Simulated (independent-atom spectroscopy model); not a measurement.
Calculated for a thin film: kinematic factor at the mean atomic weight, Rutherford cross section in the laboratory frame with L'Ecuyer screening, area = atoms × cross section. Energy loss, isotope splitting and nuclear resonances are left out, resolution is ideal, and atoms about as light as the ion give no peak. Conditions: 3 MeV ⁷Li ions, scattering angle 170°.

Question: Which composition gives this spectrum?

```
energy (keV)  relative intensity
        1089                 2.7
        1862                 7.9
        2455               100.0
```

In this model the signal per atom, relative to the largest, is 0.0539 for the peak at 1089, 0.237 for the peak at 1862, 1.00 for the peak at 2455.

A. La₆Si₃Ni₂
B. LaSi₂Ni₂
C. La₃Si₇Ni₃
D. LaSi₂Ni₉

Answer: A. Assignments: 1089 Si, 1862 Ni, 2455 La. Intensity over signal per atom gives Si 2.7/0.0539 ≈ 50, Ni 7.9/0.237 ≈ 33, La 100.0/1.00 ≈ 100, in the ratio 3 : 2 : 6.
